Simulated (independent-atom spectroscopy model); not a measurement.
Calculated thin-foil intensities (RBEB ionisation, xraylib yields and rates) for an ideal detector. Only a fixed set of main lines is modelled (Kα, Kβ; from Sc Lℓ, Lη, Lα, Lβ1-4,6,15, Lγ1-3; from Gd Mα and Mβ, which are rough), and Siegbahn partners within 80 eV are merged at their weighted mean. Lines under 0.5 % are left out. Conditions: 300 keV beam, spectrum up to 20 keV.

Problem. Every element of the compound shows at least one peak. Which elements are present, and in what ratio?

| energy (keV) | relative intensity |
| --- | --- |
| 0.957 | 3.1 |
| 0.984 | 1.3 |
| 1.098 | 60.3 |
| 1.125 | 27.5 |
| 1.193 | 3.4 |
| 1.405 | 74.8 |
| 1.449 | 25.6 |
| 2.050 | 100.0 |
| 2.127 | 46.6 |
| 6.151 | 2.8 |
| 6.944 | 64.3 |
| 7.058 | 0.76 |
| 7.745 | 5.4 |
| 7.811 | 28.3 |
| 7.909 | 0.65 |
| 7.939 | 7.4 |
| 8.189 | 10.9 |
| 8.266 | 3.4 |
| 9.088 | 5.0 |
| 9.243 | 59.2 |
| 9.362 | 7.0 |
| 9.412 | 3.1 |
| 9.443 | 61.5 |
| 9.975 | 0.68 |
| 10.263 | 8.3 |
| 10.840 | 0.83 |
| 10.854 | 3.3 |
| 11.071 | 25.3 |
| 11.235 | 3.9 |
| 11.248 | 12.6 |
| 12.942 | 4.9 |
| 13.273 | 0.83 |
| 13.361 | 1.0 |

In this model the signal per atom, relative to the largest, is 0.603 for the peak at 1.098, 0.748 for the peak at 1.405, 1.00 for the peak at 2.050.

Solution. ErGaPt. Assignments: 0.957 Ga Lℓ, 0.984 Ga Lη, 1.098 Ga Lα1,2, 1.125 Ga Lβ1, 1.193 Ga Lβ3,4, 1.405 Er Mα1,2, 1.449 Er Mβ, 2.050 Pt Mα1,2, 2.127 Pt Mβ, 6.151 Er Lℓ, 6.944 Er Lα1,2, 7.058 Er Lη, 7.745 Er Lβ4, 7.811 Er Lβ1, 7.909 Er Lβ6, 7.939 Er Lβ3, 8.189 Er Lβ2,15, 8.266 Pt Lℓ, 9.088 Er Lγ1, 9.243 Ga Kα1,2, 9.362 Pt Lα2, 9.412 Er Lγ2,3, 9.443 Pt Lα1, 9.975 Pt Lη, 10.263 Ga Kβ1,3, 10.840 Pt Lβ6, 10.854 Pt Lβ4, 11.071 Pt Lβ1, 11.235 Pt Lβ3, 11.248 Pt Lβ2,15, 12.942 Pt Lγ1, 13.273 Pt Lγ2, 13.361 Pt Lγ3. Intensity over signal per atom gives Ga 60.3/0.603 ≈ 100, Er 74.8/0.748 ≈ 100, Pt 100.0/1.00 ≈ 100, in the ratio 1 : 1 : 1.
